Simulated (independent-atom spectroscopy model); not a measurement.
# X-ray fluorescence of LaSb₂Pd

Material: LaSb₂Pd, density 7.79 g/cm³ (from a DFT-relaxed cell). Calculated with the Sherman equation for a thick sample under monochromatic light: primary fluorescence only, ideal detector. Only a fixed set of main lines is modelled (Kα, Kβ; from Sc Lℓ, Lη, Lα, Lβ1-4,6,15, Lγ1-3; from Gd Mα and Mβ, which are rough), and Siegbahn partners within 80 eV are merged at their weighted mean. Lines under 1 keV or 0.3 % are left out.

Conditions: 40 keV photons, incidence 30°, take-off 60° from the surface.

| energy (keV) | assignment | relative intensity | depth (μm) |
| --- | --- | --- | --- |
| 3.604 | Sb Lα1,2 | 0.81 | 1.6 |
| 3.844 | Sb Lβ1 | 0.46 | 1.7 |
| 4.649 | La Lα1,2 | 0.66 | 1.5 |
| 5.042 | La Lβ1 | 0.38 | 1.6 |
| 21.020 | Pd Kα2 | 17.7 | 19 |
| 21.177 | Pd Kα1 | 33.6 | 20 |
| 23.809 | Pd Kβ1,3 | 10.1 | 22 |
| 24.299 | Pd Kβ2 | 1.7 | 22 |
| 26.111 | Sb Kα2 | 53.2 | 20 |
| 26.359 | Sb Kα1 | 100.0 | 20 |
| 29.710 | Sb Kβ1,3 | 31.4 | 22 |
| 30.393 | Sb Kβ2 | 6.2 | 22 |
| 33.034 | La Kα2 | 36.7 | 18 |
| 33.442 | La Kα1 | 68.3 | 18 |
| 37.720 | La Kβ3 | 7.7 | 21 |
| 37.801 | La Kβ1 | 15.0 | 21 |
| 38.728 | La Kβ2 | 5.0 | 21 |

The depth is the 1/e sampling depth of each line in this geometry.

Question: How do the shares of the listed intensity compare with the atomic fractions?

Answer: Sb: 49.4 % of the intensity, 50.0 % of the atoms; La: 34.4 % of the intensity, 25.0 % of the atoms; Pd: 16.2 % of the intensity, 25.0 % of the atoms. Excitation, fluorescence yield and absorption in the matrix differ from line to line.
